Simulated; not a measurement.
# Emptying Na$_{2}$Au of Na

Computed with DFT PBE, scalar-relativistic, plane waves, PAW.

Cutoff 420 eV; k points 8×8×8 on the computed 6-atom cell (Γ-centred); Gaussian smearing, width 0.10 eV; no spin polarisation for the host; each changed cell takes a mesh and smearing chosen by its own gap and starts from the host's moments or customary ones, or runs without spin. Cells and atoms are relaxed to the nearest stationary point that keeps the symmetry of their start (forces under 0.02 to 0.04 eV/Å, stress under 0.1 to 0.2 GPa); energies are at zero smearing, without zero-point or thermal terms.

Relaxed Na$_{2}$Au (gap on the mesh 0 eV):

```xyz
6
Lattice="-3.6847 3.6847 2.8552 3.6847 -3.6847 2.8552 3.6847 3.6847 -2.8552" Properties=species:S:1:pos:R:3 pbc="T T T"
Na    1.2727    4.9573    0.0000
Na    2.4120    1.2727    0.0000
Na    2.4120   -1.2727    2.8552
Na    1.2727    2.4120    2.8552
Au    0.0000    0.0000    1.4276
Au    0.0000    0.0000    4.2828
```

Cases, by atom numbers of the cell above: (1) atoms 1, 2, 3, 4 removed; (2) atoms 2, 4 removed; (3) atom 1 removed; (4) atoms 1, 2, 3 removed.

The table gives for each case the energy to move one Na into Na metal, the mean voltage and the change of the cell.

| case | formula | energy per Na (eV) | mean voltage against Na (V) | ΔV (%) | principal strains (%) | space group |
| --- | --- | --- | --- | --- | --- | --- |
| 1 | Au | 0.53 | 0.53 | -73.3 | -3.8 -47.3 -47.3 | Pm-3m |
| 2 | NaAu | 0.71 | 0.71 | +11.0 | +33.3 -7.1 -10.4 | Fmmm |
| 3 | Na3Au2 | 0.71 | 0.71 | -3.0 | +5.1 -1.8 -6.1 | Fmm2 |
| 4 | NaAu2 | 0.35 | 0.35 | -53.3 | -4.3 -6.9 -47.5 | I4/mmm |

Step by step, from the lower of at most two arrangements at each filling: 1.00 → 0.75 costs 0.71 eV per Na (0.71 V); 0.75 → 0.50 costs 0.71 eV per Na (0.71 V); 0.50 → 0.25 costs -0.37 eV per Na (-0.37 V); 0.25 → 0.00 costs 1.06 eV per Na (1.06 V). Where a step costs less than the one before it, this arrangement lies above the line between its neighbours; others weren't tried.

Problem. What happens when all Na is exchanged for Li?

Solution. The exchange against the metals takes -0.25 eV per ion, the volume changes by -29.7 % (I4/mcm, gap 0 eV), and the mean voltage of Li over the emptied host is 0.77 V.

Emptied cells are the nearest stationary points that keep their symmetry and need not be the stable phases of those compositions. In an alloy the metal atoms rearrange easily as Na leaves, so real voltages are set by the stable phases and can be far lower. Voltages count 1 electron per Na.

Spin-orbit coupling is left out. In Au, NaAu, NaAu2 a bond of the host changes by more than 0.6 Å or the volume by a third: the framework has rearranged or swollen or shrunk strongly, and the figure may no longer describe a topotactic step.

Cost: 6 runs of about 10 core-minutes in all, on Arm Neoverse V2 (shared hosts).